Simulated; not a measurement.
A starting guess for Cu:

```xyz
1
Lattice="0.0000 1.8050 1.8050 1.8050 0.0000 1.8050 1.8050 1.8050 0.0000" Properties=species:S:1:pos:R:3 pbc="T T T"
Cu     0.0000     0.0000     0.0000
```

Problem. What pressure does r²SCAN (plane waves, PAW) find here?

Solution. -4.1 GPa.

Problem. Cell and atoms are relaxed under the start's symmetry. What changes?

Solution. The volume shrinks by 2.7 % and the energy changes by -4 meV/atom; space group Fm-3m. Structure at the end of this first relaxation, on a 16×16×16 k-mesh:
```xyz
1
Lattice="0.0000 1.7888 1.7888 1.7888 0.0000 1.7888 1.7888 1.7888 0.0000" Properties=species:S:1:pos:R:3 pbc="T T T"
Cu     0.0000     0.0000     0.0000
```

The cell was relaxed with r²SCAN under the symmetry of its start. No spin polarisation was allowed.

Potentials: the later of the program's two PAW sets.
